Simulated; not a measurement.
**How far is this NbTeAs from the hull?**

The calculation used DFT PBE, scalar-relativistic, plane waves, PAW. All cells share a 420 eV cutoff and Γ-centred k meshes spaced at most about 0.3 Å⁻¹ (about 0.25 or finer for metals, 2π included). No spin polarisation.

The zero of energy is the elements' standard structures at the same level; no fitted shifts are applied.

These are static total energies at zero pressure. Weakly bound directions are ill-defined at this level, which has no dispersion term (NbTe2 C2/m). These runs have no spin–orbit coupling, which can matter for Te. The reference forms of As and Te are held partly by dispersion forces, which this level lacks.

The competitors are the elements and 18 reference phases of this chemical system (from databases or known types, among them Nb2As, Nb2Te3, Nb3As, Nb3Te, Nb3Te3As, Nb3Te4, Nb4As3, Nb5As3), relaxed at the same level; other known phases may be missing.

The candidate was reached from: Janus sheet of the NbSe2 type. This is a two-dimensional sheet: the third axis spans vacuum and isn't periodic.

```
Nb Te As
1.0
     3.64407    0.00000    0.00000
    -1.82204    3.15586    0.00000
     0.00000    0.00000   30.10976
Nb Te As
1 1 1
Cartesian
  0.0000 0.0000 9.1944
  0.0000 2.1039 7.2639
  1.8220 1.0520 10.6557
```

**Question.** Is it stable, and against what?

**Answer.** Not stable. Its formation energy is -0.266 eV/atom. The lowest competing mixture at this composition is this:

| phase | space group | source | share of atoms | ΔE_f (eV/atom) |
| --- | --- | --- | --- | --- |
| NbAs2 | C2/m (No. 12) | COD | 0.5000 | -0.538 |
| NbTe2 | C2/m (No. 12) | COD | 0.5000 | -0.462 |

The mixture lies at -0.500 eV/atom, and the candidate lies 0.23 eV/atom above it. The rivals are bulk phases, so the margin includes the cost of making a free sheet.
